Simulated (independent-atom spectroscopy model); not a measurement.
**X-ray fluorescence of BaSr₂In₂O₆**

Material: BaSr₂In₂O₆, density 5.741 g/cm³ (from a DFT-relaxed cell). Calculated with the Sherman equation for a thick sample under monochromatic light: primary fluorescence only, ideal detector. Only a fixed set of main lines is modelled (Kα, Kβ; from Sc Lℓ, Lη, Lα, Lβ1-4,6,15, Lγ1-3; from Gd Mα and Mβ, which are rough), and Siegbahn partners within 80 eV are merged at their weighted mean. Lines under 1 keV or 0.3 % are left out.

Conditions: 40 keV photons, incidence 60°, take-off 40° from the surface.

```
energy (keV)  assignment  relative intensity  depth (μm)
       3.286    In Lα1,2                0.37         1.6
       4.465    Ba Lα1,2                0.44         1.8
      14.142    Sr Kα1,2                29.7          21
      15.832    Sr Kβ1,3                 5.9          27
      16.085      Sr Kβ2                0.79          28
      24.002      In Kα2                52.5          37
      24.210      In Kα1               100.0          38
      27.263    In Kβ1,3                33.7          45
      27.862      In Kβ2                 6.4          47
      31.817      Ba Kα2                42.7          37
      32.194      Ba Kα1                80.3          38
      36.353    Ba Kβ1,3                28.5          46
      37.257      Ba Kβ2                 6.3          47
```

The depth is the 1/e sampling depth of each line in this geometry.

No peak is listed for O: its lines are not excited, lie outside the range or fall under the cut.
